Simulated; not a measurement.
The relaxed structure here is a generated cell of CoSn3: the first start was made by placing the elements on the sites of a structure type, and the end was not matched to a known phase here, so it may be hypothetical.

The end point of a relaxation of CoSn3. Method: PBEsol (plane waves to 420 eV, PAW, scalar-relativistic).

```cif
data_Co2Sn6
_chemical_formula_sum 'Co2 Sn6'
_space_group_name_H-M_alt 'P 1'
_space_group_IT_number 1
_cell_length_a 5.29772
_cell_length_b 5.29772
_cell_length_c 6.72199
_cell_angle_alpha 90.000
_cell_angle_beta 90.000
_cell_angle_gamma 117.690
loop_
_space_group_symop_operation_xyz
  'x, y, z'
loop_
_atom_site_label
_atom_site_type_symbol
_atom_site_fract_x
_atom_site_fract_y
_atom_site_fract_z
_atom_site_occupancy
Co1 Co 0.25000 0.25000 0.00000 1
Co2 Co 0.75000 0.75000 0.00000 1
Sn1 Sn 0.75000 0.25000 0.12888 1
Sn2 Sn 0.25000 0.75000 0.87112 1
Sn3 Sn 0.41205 0.58795 0.31153 1
Sn4 Sn 0.91205 0.08795 0.68847 1
Sn5 Sn 0.58795 0.41205 0.68847 1
Sn6 Sn 0.08795 0.91205 0.31153 1
```

Task: Determine the symmetry and give the standard cell with its independent sites.

Result: Space group Cmme (No. 67); a = 5.4816 Å, b = 9.0673 Å, c = 6.7220 Å, α = β = γ = 90.00°

| atom | site | symmetry | x | y | z |
|---|---|---|---|---|---|
| Co | 4a | 222 | 0.2500 | 0.0000 | 0.0000 |
| Sn | 4g | mm2 | 0.0000 | 0.2500 | 0.1289 |
| Sn | 8m | m.. | 0.0000 | 0.0880 | 0.6885 |

Task: Give the shortest distances between elements (the closest pairs, up to four, under 3.6 Å).

Result: Co–Sn 2.63 Å; Co–Co 2.74 Å; Sn–Sn 2.94 Å.

| Property | Result |
|---|---|
| Volume per atom | 20.88 Å³ |
| Band gap | zero (metallic) |
| Density of states at the Fermi level | about 0.62 states/eV/atom (0.05 eV Fermi–Dirac broadening, 10×10×7 k-mesh) |
| Magnetic moment | zero (the starting moments vanished) |

No spin polarisation in the result: the starting moments vanished. A magnetic state may lie lower.

The run could not lose the symmetry of its start: the end is stationary, and may be a saddle point rather than a minimum.
